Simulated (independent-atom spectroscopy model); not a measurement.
**X-ray reflectivity of CaF₂ / Ga₂O₃ / Al₂O₃**

Calculated: specular X-ray reflectivity by Parratt recursion with Névot-Croce roughness and Henke factors; no beam divergence or background; θ is the grazing angle of incidence, not 2θ. Photon energy 8047.8 eV; layers from the top.

```
layer  density (g/cm³)  thickness (nm)  roughness of its top (nm)
 CaF₂             3.04            9.47                       0.39
Ga₂O₃             5.48            14.4                       0.63
Al₂O₃             3.95       substrate                       0.32
```

(θ (°), log₁₀ R): (0.090, -0.01), (0.130, -0.02), (0.170, -0.03), (0.210, -0.04), (0.250, -0.06), (0.290, -0.14), (0.330, -0.80), (0.370, -1.47), (0.410, -1.55), (0.450, -1.96), (0.490, -1.92), (0.530, -1.81), (0.570, -2.00), (0.610, -2.49), (0.650, -3.17), (0.690, -3.17), (0.730, -3.33), (0.770, -4.34), (0.810, -3.53), (0.850, -3.06), (0.890, -3.01), (0.930, -3.23), (0.970, -3.50), (1.010, -3.47), (1.050, -3.43), (1.090, -3.64), (1.130, -4.29), (1.170, -5.05), (1.210, -4.23), (1.250, -4.14), (1.290, -4.40), (1.330, -4.41), (1.370, -4.08), (1.410, -3.96), (1.450, -4.11), (1.490, -4.52), (1.530, -4.89), (1.570, -4.69), (1.610, -4.69), (1.650, -5.13), (1.690, -5.69), (1.730, -4.93), (1.770, -4.68), (1.810, -4.77), (1.850, -5.11), (1.890, -5.21), (1.930, -4.97), (1.970, -4.94), (2.010, -5.23), (2.050, -5.98), (2.090, -5.77), (2.130, -5.38), (2.170, -5.43), (2.210, -5.87), (2.250, -5.94), (2.290, -5.50), (2.330, -5.39), (2.370, -5.59), (2.410, -6.13), (2.450, -6.17)

The reflectivity stays below one half from 0.33° on. Away from its ends the grid shows 10 minima deeper than 0.02 in log₁₀ R, and log₁₀ R is -6.2 at 2.45°.
